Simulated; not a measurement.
# HfS5: competing structures

Theory: DFT PBE, scalar-relativistic, plane waves, PAW. Settings: cutoff 420 eV, Γ-centred meshes spaced at most about 0.3 Å⁻¹, and about 0.25 Å⁻¹ or finer for metals (2π included), Gaussian smearing. No spin polarisation.

Energies over the elements count from the elements' standard structures at the same level, with no fitted energy shifts.

These are static total energies at zero pressure. Larger cells and other orderings weren't all tried, so the list isn't exhaustive. No dispersion correction is applied, so the spacing and binding between layers, chains or molecules are poorly described (P6/mmm at 21.8 Å³/atom, P6/mmm at 26.1 Å³/atom, Cmmm), and this can change margins and order among such cells. Spin–orbit coupling, which can matter for Hf, is left out. The reference form of S is held partly by dispersion forces, which this level lacks.

Invented guesses were relaxed alike, and ends that match in structure were merged. ΔE counts from the first row. Coordination counts S atoms around Hf (those within 1.25 times the shortest such distance or 1.15 times the sum of covalent radii, 1.27 where that leaves under three; a plus sign parts nearer from farther groups). The ends were matched against large subsets of the Crystallography Open Database and the Materials Project, so a missing match doesn't prove that a structure is unreported.

```tsv
#	reached from	type and space group	atoms	Å³/atom	coordination	ΔE (meV/atom)	gap on mesh (eV)	in databases
1	BiF5 type (I4/m)	I4/m (No. 87)	6	20.2	Hf 4+2	0	0.00	no match
2	BaSn5 type (P6/mmm)	P6/mmm (No. 191)	6	18.0	Hf 2+12	32	0.00	no match
3	CaPd5 type (P6/mmm)	P6/mmm (No. 191)	6	21.8	Hf 6	297	0.00	no match
4	HoCu5 type (F-43m)	F-43m (No. 216)	6	16.4	Hf 16	578	0.00	no match
5	random cell	P6/mmm (No. 191)	6	26.1	Hf 6	643	0.00	no match
6	random cell	Cmmm (No. 65)	6	34.8	Hf 2	852	0.00	no match
```

The lowest: Space group I4/m (No. 87), tetragonal, a = 6.303 Å, c = 6.116 Å. Around Hf lie 4 S at 2.43 Å and 2 S at 3.06 Å; S on a site of symmetry m has 1 S at 2.16 Å, 1 Hf at 2.43 Å and 1 S at 2.58 Å; around S on a site of symmetry 4/m lie 4 S at 2.58 Å and 2 Hf at 3.06 Å. Its energy over the elements is −0.10 eV/atom. A negative formation energy is needed for stability but isn't enough: competing phases decide. An observed structure of this formula, if there is one, may be missing.

```cif
data_structure
_symmetry_space_group_name_H-M 'I4/m'
_symmetry_Int_Tables_number 87
_cell_length_a 6.3027
_cell_length_b 6.3027
_cell_length_c 6.1165
_cell_angle_alpha 90.000
_cell_angle_beta 90.000
_cell_angle_gamma 90.000
_cell_volume 242.97
loop_
_atom_site_label
_atom_site_type_symbol
_atom_site_symmetry_multiplicity
_atom_site_Wyckoff_symbol
_atom_site_fract_x
_atom_site_fract_y
_atom_site_fract_z
_atom_site_occupancy
Hf1 Hf 2 a 0.00000 0.00000 0.00000 1
S1 S 8 h 0.38878 0.13035 0.50000 1
S2 S 2 b 0.00000 0.00000 0.50000 1
```

The second: Space group P6/mmm (No. 191), hexagonal, a = 4.812 Å, c = 5.374 Å. Hf is surrounded by 2 S at 2.69 Å and 12 S at 2.97 Å; S on a site of symmetry 3m is surrounded by 1 S at 2.07 Å, 3 S at 2.78 Å, 3 Hf at 2.97 Å and 4 S at 3.23–3.30 Å; around S on a site of symmetry 6/mmm lie 2 Hf at 2.69 Å and 12 S at 3.23 Å. Counting S atoms around Hf, the first has Hf 4+2 and the second has Hf 2+12. The first and the second both hold S–S pairs. Cells relaxed within their symmetry can be saddle points.

```
CELL_PARAMETERS angstrom
4.81179 0.00000 0.00000
-2.40589 4.16713 0.00000
0.00000 0.00000 5.37398
ATOMIC_POSITIONS crystal
Hf 0.00000 0.00000 0.50000
S 0.66667 0.33333 0.69298
S 0.00000 0.00000 0.00000
S 0.66667 0.33333 0.30702
S 0.33333 0.66667 0.30702
S 0.33333 0.66667 0.69298
```

Some types were kept out of the candidates beforehand, so the set may lack a known form.
